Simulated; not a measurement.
Nb2O5 in space group C2/c (No. 15; Nb on 8f, O on 8f, O on 4e, O on 8f) at seven volumes, the unnamed program at the PBEsol level (PAW), shape and atoms relaxed at each. One row is withheld.

| V (Å³/atom) | P (GPa) | gap on the k-mesh (eV) |
|---|---|---|
| 10.922 | 10.96 | 2.83 |
| 11.283 | ? | ? |
| 11.643 | 3.32 | 2.71 |
| 12.003 | 0.00 | 2.62 |
| 12.363 | -3.03 | 2.53 |
| 12.723 | -5.74 | 2.45 |
| 13.083 | -8.11 | 2.40 |

**Question.** Fit the shown pressures and predict the withheld one.

**Answer.** P = (3/2)B₀(x^(7/2) − x^(5/2))[1 + (3/4)(B′ − 4)(x − 1)] with x = (V₀/V)^(2/3). Least squares on the six rows gives V₀ = 12.002 Å³/atom, B₀ = 105 GPa, B′ = 2.34. At V = 11.283, x = 1.0420 and P = 6.96 GPa. The run itself gave 6.99 GPa.

**Question.** Do the same for the gap.

**Answer.** A parabola in y = ln(V/V₀) gives E_g = 2.62 + (-2.5)y + (-2)y² eV; at y = -0.0618 that is 2.77 eV. The run gave 2.78 eV.

The first step of the workflow began from a Materials Project structure, measured or hypothetical; the Crystallography Open Database files this formula in space group No. 15, but the cells were not matched. Its standing as an ambient phase is unchecked. The cell was relaxed with PBEsol under the symmetry of its start; whether a distortion lowers the energy is not shown. No spin polarisation was allowed. Scalar-relativistic: spin–orbit coupling is off unless named, which matters more the heavier the elements.

Potentials: the earlier of the program's two PAW sets. The files were generated under PBE; for other functionals the program regenerates the frozen cores, and for LDA and PBEsol the local potential too.
